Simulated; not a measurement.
With PBE+D3(BJ) in a plane-wave PAW code, BN in the hexagonal phase (P6_222; B on 3d, N on 3c) relaxes to a = 2.595 Å, c = 5.799 Å. Against the elements it lies at -0.32 eV/atom, with no fitted shifts.

It is gapped at this level: 3.71 eV (indirect). The valence maximum lies at Γ and the conduction minimum on the M–K line, 8 % of the way from M (6 equivalent valleys). The electron mass is 0.33, 0.60, 0.69 mₑ (principal values). The hole mass is 0.41, 2.4, 2.4 mₑ (principal values).

An equation-of-state fit gives a bulk modulus of 384 GPa.

The start of the workflow was typed in or built on a structure type; neither database checked (COD, Materials Project) lists it. It is not the phase usual at ambient conditions (space group No. 186, 194, 216). Symmetry was held in the PBE+D3(BJ) relaxation; whether a distortion lowers the energy is not shown. The references are the lowest solids computed at this level, not always the standard phases (solids in place of the gases).

Potentials: the later of the program's two PAW sets.
